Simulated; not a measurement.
Unnamed-code input:

Unnamed-code input:
```yaml
crystal:
  lattice:
    - [-2.7285126952, 2.7285126952, 5.3221437575]
    - [2.7285126952, -2.7285126952, 5.3221437575]
    - [2.7285126952, 2.7285126952, -5.3221437575]
  atoms:
    - { symbol: Al, position: [0.75, 0.25, 0.5] }
    - { symbol: Cu, position: [0.0, 0.0, 0.0] }
    - { symbol: Ge, position: [0.5, 0.5, 0.0] }
    - { symbol: Se, position: [0.1349693534, 0.0988202999, 0.5004512541] }
    - { symbol: Se, position: [0.9011797001, 0.4016309543, 0.0361490536] }
    - { symbol: Se, position: [0.5983690457, 0.6345180993, 0.4995487459] }
    - { symbol: Se, position: [0.3654819007, 0.8650306466, 0.9638509464] }
kpoints:
  mp_grid: { grid: [7, 7, 7] }
  band_path:
    path:
      - [[0.0, 0.0, 0.0], [0.0, 0.0, 0.5], [0.25, 0.25, 0.25], [0.0, 0.5, 0.0], [0.0, 0.0, 0.0], [0.5, 0.5, -0.5], [0.315708078, 0.684291922, -0.315708078]]  # Γ-X-P-N-Γ-M-S
      - [[-0.315708078, 0.315708078, 0.315708078], [0.0, 0.0, 0.0]]  # S_0-Γ
      - [[0.0, 0.0, 0.5], [-0.131416156, 0.131416156, 0.5]]  # X-R
      - [[0.5, 0.5, -0.131416156], [0.5, 0.5, -0.5]]  # G-M
      - [VBM, CBM]
    npoints: 12
basis: { xc_grid: 2 }
hamiltonian:
  xc: pbesol
  pseudopotentials: { kind: paw }
scf:
  n_extra_bands: 14
  convergence: { dr2_threshold: 0.0000000001 }
  occupations: { method: fixed }
checkpoint: { write: static.run }
output:
  forces: true
  stress: true
  eigenvalues: true
  cutoff_correction: 700 eV
  dos:
    e_range: [-15.0, 12.0]
    de: 0.05
    nscf_kmesh: { grid: [11, 11, 11] }
    projected: { site_lists: { cell: [Al, Cu, Ge, Se] } }
```

Output (shortened):

```
Pseudopotentials: kind: paw
Pseudopotential: Al, paw, valence charge 3
Pseudopotential: Cu, paw, valence charge 19
Pseudopotential: Ge, paw, valence charge 14
Pseudopotential: Se, paw, valence charge 16
Functional definition: PBEsol
Crystal: 7 atoms, lattice volume = 158.489 Å³
Basis set: ecut = 420 eV, 3041 PW (Γ), exchange–correlation on 90×90×90 points (8 copies of the dense FFT grid, shifted against one another)
Bands: 64, of which v1, the nominal top of the filled ones, is band 50 counted from 1 (49 counted from 0)
Symmetry: 4 space group operations
Space group: I-4 (ITA 82), of the structure as read, at distance tolerance 5.4e-5 Å
k-points: 52 of 343 (time reversal used)
PAW frozen core: Al, regenerated for the run's functional, and the local potential with it
PAW frozen core: Cu, regenerated for the run's functional, and the local potential with it
PAW frozen core: Ge, regenerated for the run's functional, and the local potential with it
PAW frozen core: Se, regenerated for the run's functional, and the local potential with it
Initial wavefunctions: pseudopotential atomic-orbital guess
Eigensolver: davidson
Functional: x = pbesol(κ = 0.804, μ = 0.12345679012345678), c = pbesol(β = 0.046)
SCF iter   1: F=—  HF=-33066.846873 eV  |F-HF|=—  |Δ(HF+E_count)|=         —  Δρ=7.76e-3  dr2=6.85e-2  ethr=1.77e-3  ⟨swp⟩=5.0  Hψ=10389  notcnv=0  defer=597
all-band conjugate gradients solve this SCF's bands
preconditioner: auto → Resta (q_TF=auto, 2.527 Å⁻¹)
SCF iter   2: F=—  HF=-33066.854267 eV  |F-HF|=—  |Δ(HF+E_count)|=   7.39e-3  Δρ=8.93e-3  dr2=8.38e-2  ethr=6.85e-5  ⟨swp⟩=2.5  Hψ=6585  notcnv=0  defer=621
SCF iter   3: F=—  HF=-33066.836724 eV  |F-HF|=—  |Δ(HF+E_count)|=   1.75e-2  Δρ=1.64e-3  dr2=3.53e-3  ethr=6.85e-5  ⟨swp⟩=2.0  Hψ=5673  notcnv=0  defer=620
SCF iter   4: F=—  HF=-33066.836382 eV  |F-HF|=—  |Δ(HF+E_count)|=   3.43e-4  Δρ=3.70e-4  dr2=2.93e-4  ethr=3.53e-6  ⟨swp⟩=2.0  Hψ=4070  notcnv=0  defer=623
SCF iter   5: F=—  HF=-33066.836436 eV  |F-HF|=—  |Δ(HF+E_count)|=   5.42e-5  Δρ=1.96e-4  dr2=4.42e-5  ethr=2.93e-7  ⟨swp⟩=2.0  Hψ=4046  notcnv=0  defer=376
SCF iter   6: F=—  HF=-33066.836443 eV  |F-HF|=—  |Δ(HF+E_count)|=   7.20e-6  Δρ=3.28e-5  dr2=1.91e-6  ethr=4.42e-8  ⟨swp⟩=2.0  Hψ=4315  notcnv=0  defer=365
SCF iter   7: F=—  HF=-33066.836497 eV  |F-HF|=—  |Δ(HF+E_count)|=   5.39e-5  Δρ=2.87e-5  dr2=1.14e-6  ethr=1.91e-9  ⟨swp⟩=2.0  Hψ=4362  notcnv=0  defer=365
SCF iter   8: F=—  HF=-33066.836497 eV  |F-HF|=—  |Δ(HF+E_count)|=   1.13e-7  Δρ=6.18e-6  dr2=5.65e-8  ethr=1.14e-9  ⟨swp⟩=2.0  Hψ=4315  notcnv=0  defer=365
SCF iter  13: F=-33066.836497 eV  HF=-33066.836497 eV  |F-HF|=2.18e-11  |Δ(HF+E_count)|=  1.46e-11  Δρ=8.66e-8  dr2=8.62e-12  ethr=1.00e-12  ⟨swp⟩=11.3  Hψ=15268  notcnv=0
SCF 1 converged in 13 iterations: F = -33066.836497 eV  dr2 = 8.62e-12
NSCF: frozen V_eff on 36 k-points
NSCF: frozen V_eff on 36 k-points
NSCF: frozen V_eff on 36 k-points
NSCF: frozen V_eff on 29 k-points
NSCF: frozen V_eff on 20 k-points
NSCF: frozen V_eff on 13 k-points
NSCF: frozen V_eff on 6 k-points
NSCF: frozen V_eff on 3 k-points
NSCF: frozen V_eff on 125 k-points
NSCF: frozen V_eff on 186 k-points
SCF converged after 13 iterations
Free energy (F): -33066.836497 eV
Harris-Foulkes:  -33066.836497 eV  (|F-HF|=2.18e-11)
Internal energy: -33066.836497 eV  (E = F + TS)
E sigma→0 (E₀):  -33066.836497 eV
Estimated correction to a cutoff of 700 eV: -0.007882 eV
Fermi energy:    7.724086 eV
--- Per-component energies (eV) ---
  E_band       = -2218.209109
  E_kinetic    = 908.885327
  E_local      = -18695.694623  (includes V_loc(G=0)·N_el)
  E_nonlocal   = -1540.074475
  E_hartree    = 8808.050672
  E_xc         = -615.449546
  E_vxc        = -600.049343  (∫ρ·V_xc dr)
  E_paw        = -11538.377553  (= ΣΔE_a)
  E_vpaw       = 92.624252  (= ΣTr[D̂ρ^β])
  E_aug_tail   = -0.001835  (compensation charges beyond the density's cutoff)
  E_ewald      = -10399.351544
  E_core_change = 5.177079  (= ΣΔE_core)
  E_smearing   =  0.000000  (= −TS)
  E_closure    = 0.000000  (closes the sum)
  Σ components = -33066.836497   (vs F -33066.836497, Δ=0.00e0)
  [band-id]    e_kinetic+e_local+e_nonlocal+2·e_hartree+e_vxc+e_vpaw+e_augmentation_tail = -2218.209352   (vs E_band -2218.209109, Δ=-2.43e-4)
--- Forces (eV/Å), atoms counted from 1 ---
  atom   1  Al     0.00000000     0.00000000     0.00000000
  atom   2  Cu     0.00000000     0.00000000     0.00000000
  atom   3  Ge     0.00000000     0.00000000     0.00000000
  atom   4  Se    -0.00074057     0.00027687     0.00002070
  atom   5  Se     0.00027687     0.00074057    -0.00002070
  atom   6  Se     0.00074057    -0.00027687     0.00002070
  atom   7  Se    -0.00027687    -0.00074057    -0.00002070
  max |Σ_I F_I| component: 1.04e-17 eV/Å
--- Stress (GPa, compression-positive) ---
       -0.002173       0.000003       0.000000
       -0.000003      -0.002173       0.000000
        0.000000       0.000000      -0.002733
  P = ⅓ Tr σ = -0.0024 GPa (-0.024 kbar)
  The stress holds the Pulay correction. Without it, at fixed plane waves, as pw.x and ABINIT print it: P = -0.0311 GPa
  The stress includes an estimate of the error left by incomplete SCF convergence (largest component 0.0000 GPa).
--- Band table (eV; the first three rows and the last of 52) ---
  k-point 0: bands = ["-103.4749", "-61.0611", "-61.0015", "-61.0015", "-39.8152", "-39.8151", "-39.8148", "-39.8148", "-39.7951", "-39.7950", "-39.7950", "-39.7950", "-39.7423", "-39.7422", "-39.7421", "-39.7421", "-39.6621", "-39.6620", "-39.6615", "-39.6615", "-39.6550", "-39.6549", "-39.6549", "-39.6549", "-17.3762", "-17.3762", "-17.3749", "-17.3451", "-17.3447", "-6.6940", "-4.8946", "-4.8946", "-4.8613", "-0.7509", "2.3404", "2.9916", "3.5750", "3.5750", "3.7718", "3.9250", "4.7076", "4.7076", "5.4637", "5.7827", "5.7827", "5.8083", "6.4132", "7.4636", "7.7241", "7.7241", "8.6872", "9.8027", "10.4016", "11.7066", "11.7066", "12.2327", "12.8711", "12.9286", "12.9286", "14.7439", "15.3024", "15.3375", "15.3375", "15.4549"]
  k-point 1: bands = ["-103.4750", "-61.0611", "-61.0016", "-61.0016", "-39.8152", "-39.8151", "-39.8148", "-39.8148", "-39.7951", "-39.7950", "-39.7950", "-39.7950", "-39.7423", "-39.7422", "-39.7421", "-39.7421", "-39.6621", "-39.6620", "-39.6615", "-39.6615", "-39.6550", "-39.6549", "-39.6549", "-39.6549", "-17.3762", "-17.3762", "-17.3749", "-17.3451", "-17.3447", "-6.5819", "-5.0100", "-4.9667", "-4.8632", "-0.6645", "2.2058", "2.9358", "3.2542", "3.6389", "4.0670", "4.3097", "4.6708", "4.7954", "5.3717", "5.5518", "5.8110", "5.9300", "6.5208", "6.8989", "7.2984", "7.6934", "9.3054", "10.2133", "10.9483", "11.5416", "11.7163", "12.3537", "12.6946", "12.7902", "13.5874", "14.5872", "14.8341", "15.5640", "16.0847", "16.3745"]
  k-point 2: bands = ["-103.4750", "-61.0611", "-61.0016", "-61.0016", "-39.8151", "-39.8151", "-39.8149", "-39.8149", "-39.7951", "-39.7950", "-39.7950", "-39.7949", "-39.7423", "-39.7422", "-39.7422", "-39.7421", "-39.6620", "-39.6619", "-39.6616", "-39.6615", "-39.6550", "-39.6550", "-39.6549", "-39.6549", "-17.3763", "-17.3762", "-17.3750", "-17.3450", "-17.3447", "-6.2830", "-5.2311", "-5.1146", "-4.9277", "-0.5549", "1.8416", "2.7506", "3.0722", "3.7605", "4.5297", "4.6129", "4.6929", "4.9798", "5.2208", "5.6083", "5.8343", "6.1822", "6.5027", "6.6887", "7.0453", "7.6121", "9.4683", "10.6053", "11.1577", "11.5678", "12.1069", "12.4558", "12.7623", "13.2161", "13.8450", "14.5079", "14.9987", "15.4239", "15.8636", "16.0265"]
  k-point 51: bands = ["-103.4750", "-61.0611", "-61.0016", "-61.0016", "-39.8155", "-39.8148", "-39.8148", "-39.8148", "-39.7951", "-39.7950", "-39.7950", "-39.7950", "-39.7423", "-39.7423", "-39.7421", "-39.7421", "-39.6622", "-39.6619", "-39.6615", "-39.6615", "-39.6552", "-39.6549", "-39.6549", "-39.6547", "-17.3762", "-17.3762", "-17.3749", "-17.3451", "-17.3447", "-6.0800", "-5.7146", "-5.0151", "-4.9117", "-0.3505", "2.0463", "3.5388", "3.8715", "3.8866", "4.0292", "4.4923", "4.5853", "4.7058", "5.4072", "5.7729", "5.8997", "5.9986", "6.1433", "6.8655", "7.1136", "7.1845", "8.8131", "9.7789", "9.9268", "10.7196", "10.9624", "11.8983", "12.1577", "13.1665", "13.8548", "14.2309", "14.8271", "16.0409", "16.4010", "17.1224"]
  band table: 64 of 64 bands, residual norms ≤ 1.0e-3 eV
```

Cost: very roughly 4 core-minutes on shared cores.

The workflow started from a Materials Project entry (that database holds measured and hypothetical structures alike); the Crystallography Open Database copy checked does not list it. Whether it is the stable phase at ambient conditions was not checked. The PBEsol relaxation kept the symmetry of its start; whether a distortion lowers the energy is not shown. No spin polarisation was allowed. Spin–orbit coupling is left out wherever it is not named.

Potentials: the later of the program's two PAW sets.

The unnamed code is a plane-wave DFT program.
